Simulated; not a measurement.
Y3Cl4 and its competing phases

Method: DFT PBE, scalar-relativistic, plane waves, PAW. All cells share a 420 eV cutoff and Γ-centred k meshes spaced at most about 0.3 Å⁻¹ (about 0.25 or finer for metals, 2π included). No spin polarisation.

The zero of energy is the elements' standard structures at the same level (Cl₂ as a molecule); no fitted shifts are applied.

These are static total energies at zero pressure. In Y3Cl4 Pm-3m an odd number of electrons in the primitive cell allows no gap without spin; a larger cell or a magnetic state could open one. A magnetic state wasn't ruled out in cells without spin, among them Y3Cl4 Pm-3m.

The competitors are the elements and 3 reference phases of this chemical system (from databases or known types: Y2Cl3, YCl, YCl3), relaxed at the same level; other known phases may be missing.

The candidate was reached from: W3N4 type (Pm-3m).

```xyz
7
Lattice="5.5162 0.0000 0.0000 0.0000 5.5162 0.0000 0.0000 0.0000 5.5162" Properties=species:S:1:pos:R:3 pbc="T T T"
Y     2.7581    2.7581    0.0000
Y     0.0000    2.7581    2.7581
Y     2.7581    0.0000    2.7581
Cl    2.7581    2.7581    2.7581
Cl    2.7581    0.0000    0.0000
Cl    0.0000    2.7581    0.0000
Cl    0.0000    0.0000    2.7581
```

The lowest competing mixture at this composition:

```tsv
phase	space group	source	share of atoms	ΔE_f (eV/atom)
Y	-	element	0.0476	0.000
Y2Cl3	C2/m (No. 12)	Materials Project	0.9524	-1.906
```

Problem. What are the hull's energy here, the candidate's formation energy and its margin?

Solution. The hull lies at -1.815 eV/atom, the weighted sum of the last column. The candidate has -1.426 eV/atom, which is 0.39 eV/atom above it. The candidate matches no cell in the subsets of the Crystallography Open Database and the Materials Project at hand. The margin is far too high for a likely synthesis.
